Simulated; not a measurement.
**ScCl$_{3}$ as a host for Li**

Computed with DFT PBE+D3(BJ), scalar-relativistic, plane waves, PAW.

Cutoff 420 eV; k points 6×6×6 on the computed 8-atom cell (Γ-centred); Gaussian smearing, width 0.02 eV; no spin polarisation for the host; each changed cell takes a mesh and smearing chosen by its own gap and starts from the host's moments or customary ones, or runs without spin. Cells and atoms are relaxed to the nearest stationary point that keeps the symmetry of their start (forces under 0.02 to 0.04 eV/Å, stress under 0.1 to 0.2 GPa); energies are at zero smearing, without zero-point or thermal terms.

Relaxed host (gap on the mesh 3.66 eV):

```xyz
8
Lattice="3.1769 1.8342 5.8902 -3.1769 1.8342 5.8902 0.0000 -3.6684 5.8902" Properties=species:S:1:pos:R:3 pbc="T T T"
Sc    0.0000    0.0000    5.8910
Sc    0.0000    0.0000   11.7795
Cl   -1.1316   -1.7118    7.3037
Cl    2.0483   -0.1241    7.3037
Cl   -0.9167    1.8359    7.3037
Cl    1.1316    1.7118   10.3668
Cl   -2.0483    0.1241   10.3668
Cl    0.9167   -1.8359   10.3668
```

Cases: (1) 2 Li in a 1×1×1 repeat of the cell, at (0.153 0.153 0.153), (0.847 0.847 0.847) in fractions of that repeat, 2.60 Å from the nearest atom of the relaxed host.

Question: Give the energy per Li taken from Li metal (negative: uptake is favourable), the mean voltage, the swelling and the final surroundings.

Answer:
```tsv
case	formula	energy per Li (eV)	mean voltage (V)	ΔV (%)	principal strains (%)	nearest host atoms of the first Li	gap (eV)
1	LiScCl3	-0.67	0.67	-3.4	+2.6 -2.9 -2.9	6 (Cl) from 2.44 Å	0
```

Each ion keeps what symmetry its start has, so a lower place off a symmetric site can be missed, above all for H.

Voltages count 1 electron per Li and hold for the ions inside the host, not for its break-up into other phases.

Relaxed structure of case 1:

```cif
data_structure
_symmetry_space_group_name_H-M 'R-3:H'
_symmetry_Int_Tables_number 148
_cell_length_a 6.1674
_cell_length_b 6.1674
_cell_length_c 18.1223
_cell_angle_alpha 90.000
_cell_angle_beta 90.000
_cell_angle_gamma 120.000
_cell_volume 596.96
loop_
_atom_site_label
_atom_site_type_symbol
_atom_site_symmetry_multiplicity
_atom_site_Wyckoff_symbol
_atom_site_fract_x
_atom_site_fract_y
_atom_site_fract_z
_atom_site_occupancy
Sc1 Sc 6 c 0.33333 0.66667 0.32862 1
Cl1 Cl 18 f 0.99508 0.32147 0.24833 1
Li1 Li 6 c 0.66667 0.33333 0.17675 1
```

Spin polarisation was left out, and a magnetic state may lie lower.

Cost: 3 runs of about 2.3 core-minutes in all, on Arm Neoverse V1 (shared hosts).